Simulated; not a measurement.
## Formation energy of PaZn in the NaTl-type structure

The computed numbers are results of PBEsol, scalar-relativistic (collinear spin) in a plane-wave PAW code at 420 eV, 8×8×8 k-mesh, Gaussian smearing of 0.05 eV; PAW files: the program's generated set soft_2.

The cell came from substitution into a structure type; no database entry of this phase was matched, which doesn't show that none exists.

Symmetry: Fd-3m, No. 227, cubic system. Conventional cell: a = 6.828 Å, b = 6.828 Å, c = 6.828 Å, α = 90.00°, β = 90.00°, γ = 90.00°. Pa (site symmetry -43m) has 4 Pa at 2.96 Å and 4 Zn at 2.96 Å as nearest neighbours. Zn (site symmetry -43m) has 4 Pa at 2.96 Å and 4 Zn at 2.96 Å as nearest neighbours. (Neighbours are counted to 15 % beyond the shortest distance.)

The elements were computed in their standard states with the same datasets, cutoff and functional (metals past bismuth relaxed, though not below 94.5 % of their measured volumes, the rest of the way estimated from pressure and bulk modulus). The compound's run is ferromagnetic, with site spin moments Pa 0.20 μB. Absolute energies hang on the potentials; compare differences alone.

Energy of the relaxed cell (4 atoms, smearing extrapolated to zero): -33493.973 eV. Elements, in eV/atom: Pa -13466.883, Zn -3280.906.

Problem. What is the formation energy?

Solution. [-33493.973 − (2 × -13466.883 + 2 × -3280.906)] / 4 = 0.40 eV/atom, or 39 kJ per mole of atoms.

The value is for 0 K, without zero-point energy. A positive value means that this structure is unstable even against the elements at this level.

These numbers lack spin–orbit coupling. Site moments are of spin, integrated over atomic spheres.

Run times: 5 of the runs behind this (inputs of 4 atoms) took 10 to 27 s of wall time each (median 12 s), on 4 threads (processor not recorded). The program was a development build.
